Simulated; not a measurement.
CaZn$_{2}$As$_{2}$ in space group P-3m1 (No. 164; Ca on 1a, Zn on 2d, As on 2d) under volume change, DFT-PBEsol with PAW potentials, shape and atoms relaxed at each volume.

```tsv
V (Å³/atom)	E − E(relaxed) (meV/atom)	P (GPa)	gap on the k-mesh (eV)
18.472	38.9	7.41	0.51
19.081	16.3	4.54	0.54
19.690	3.9	2.09	0.53
20.299	0.0	0.00	0.45
20.908	3.5	-1.78	0.38
21.516	13.2	-3.29	0.31
22.125	28.2	-4.59	0.25
```

What does a third-order Birch–Murnaghan fit give for V₀, B₀ and B′?

V₀ = 20.30 Å³/atom, B₀ = 64.1 GPa, B′ = 4.3.

The first step of the workflow began from a Materials Project structure, measured or hypothetical; the Crystallography Open Database files this formula in space group No. 164, but the cells were not matched. Whether it is the stable phase at ambient conditions was not checked. The PBEsol relaxation kept the symmetry of its start; whether a distortion lowers the energy is not shown. Spin–orbit coupling is left out wherever it is not named.

Potentials: the later of the program's two PAW sets.
